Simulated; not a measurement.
Method: DFT PBE, scalar-relativistic, plane waves, PAW. Settings: cutoff 420 eV, Γ-centred meshes spaced at most about 0.3 Å⁻¹, and about 0.25 Å⁻¹ or finer for metals (2π included), Gaussian smearing. Spin is collinear in cells that carry moments; the others ran without spin or lost their moments.

Each guess is relaxed in cell and atoms at zero pressure, on a coarse mesh first where it starts far from rest and then on a converged one. The steps can't lower the symmetry of the start, but it can rise. Energies are static (0 K, no zero-point motion).

Two unrelaxed guesses for BaZrP:

A.

```xyz
3
Lattice="4.4840 0.0000 0.0000 -2.2420 3.8832 0.0000 0.0000 0.0000 4.4748" Properties=species:S:1:pos:R:3 pbc="T T T"
Ba    2.2420    1.2944    0.0000
Zr    0.0000    0.0000    2.2374
P     0.0000    2.5888    2.2374
```

B.

```xyz
3
Lattice="3.9001 0.0000 0.0000 0.0000 3.9001 0.0000 0.0000 0.0000 5.0168" Properties=species:S:1:pos:R:3 pbc="T T T"
Ba    1.9501    1.9501    0.0000
Zr    0.0000    0.0000    0.0000
P     0.0000    0.0000    2.5084
```

Task: Do they relax into the same structure? If not, which is lower?

Result: No. A ends lower, by 0.72 eV/atom. A: P-6m2 at 26.0 Å³/atom → P-6m2 at 29.8 Å³/atom; B: P4/mmm at 25.4 Å³/atom → P4/mmm at 38.4 Å³/atom. Counting P atoms around Ba and Zr (those within 1.25 times the shortest such distance or 1.15 times the sum of covalent radii; the shortest distance is added where it is long for a bond), the end of A has Ba 6, Zr 3 and the end of B has Ba 8 from 4.2 Å, Zr 2. End of A. Conventional cell: a = 4.507 Å, c = 5.085 Å. Around Ba lie 6 P at 3.64 Å, 6 Zr at 3.64 Å and 6 Ba at 4.51 Å; around Zr lie 3 P at 2.60 Å and 6 Ba at 3.64 Å; around P lie 3 Zr at 2.60 Å and 6 Ba at 3.64 Å. End of B. Conventional cell: a = 4.820 Å, c = 4.963 Å. Ba is surrounded by 4 Zr at 3.41 Å; Zr is surrounded by 2 P at 2.48 Å and 4 Ba at 3.41 Å; P has 2 Zr at 2.48 Å.

Ends held by symmetry can be saddle points. Another magnetic order may lie lower.
